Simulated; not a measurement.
# Data sheet: HfSO (DFT)

HfSO:
```
HfSO
1.0
    5.68103     0.00000     0.00000
    0.00000     5.68103     0.00000
    0.00000     0.00000     5.68103
Hf S O
4 4 4
Cartesian
  3.86279   4.65876   1.02227
  4.65876   1.02227   3.86279
  1.02227   3.86279   4.65876
  1.81824   1.81824   1.81824
  5.21974   2.37923   0.46129
  3.30180   3.30180   3.30180
  2.37923   0.46129   5.21974
  0.46129   5.21974   2.37923
  2.29971   3.38132   0.54081
  0.54081   2.29971   3.38132
  5.14022   5.14022   5.14022
  3.38132   0.54081   2.29971
```

Space group P2_13 (No. 198); conventional cell a = b = c = 5.681 Å, α = β = γ = 90.00°.

Method: plane-wave PAW r²SCAN. The cell and atoms are relaxed at this level. Other levels are named where they apply.

**Cell and energy**

* **Volume per atom**: 15.28 Å³
* **Density**: 8.21 g/cm³
* **Formation energy from the elements (no fitted shifts)**: -2.79 eV/atom

**Electronic structure**

Band gap: 3.29 eV (indirect)
Valence-band maximum: at Γ
Conduction-band minimum: on the Γ–R line, 80 % of the way from Γ (8 equivalent valleys)
Smallest direct gap on the standard path: 4.00 eV
Electron effective mass: 0.88, 0.97, 0.97 mₑ (principal values)
HSE06 gap on the r²SCAN cell: 4.01 eV
Gap with spin–orbit coupling: 3.18 eV

**Mechanics**

- Bulk modulus (Birch–Murnaghan fit): 1510 kbar
- Pressure derivative B′: 4.5
- Elastic constants (relaxed ions, GPa): C11 = 236, C12 = 109, C44 = 65.8
- Mechanical stability: stable (all eigenvalues of C positive)
- Hill bulk and shear moduli: 151 and 64.9 GPa
- Young's modulus: 170 GPa
- Poisson's ratio: 0.31
- Debye temperature from the elastic constants: 377 K
- Piezoelectric stress constants (proper, relaxed ions, C/m²): e14 = e25 = e36 = -0.62

**Phonons**

- Highest zone-centre frequency (without LO–TO term): 597 cm⁻¹
- Zone-centre stability: no imaginary mode at Γ
- Dynamical stability on the path: stable (no imaginary branch)
- Zero-point energy: 54.7 meV/atom
- Vibrational entropy at 300 K: 23.1 J/(K·mol of atoms)

**Charges**

- Bader charges = Hf +2.52, S -1.20, O -1.33 e

The workflow started from a Materials Project entry (that database holds measured and hypothetical structures alike); the Crystallography Open Database copy checked does not list it. Whether it is the stable phase at ambient conditions was not checked. The cell was relaxed with r²SCAN under the symmetry of its start. The run is not spin-polarised. Signs of piezoelectric constants follow the polarity of the cell as given. The references are the lowest solids computed at this level, not always the standard phases (solids in place of the gases). Scalar-relativistic: spin–orbit coupling is off unless named, which matters more the heavier the elements.

Potentials: the earlier of the program's two PAW sets.
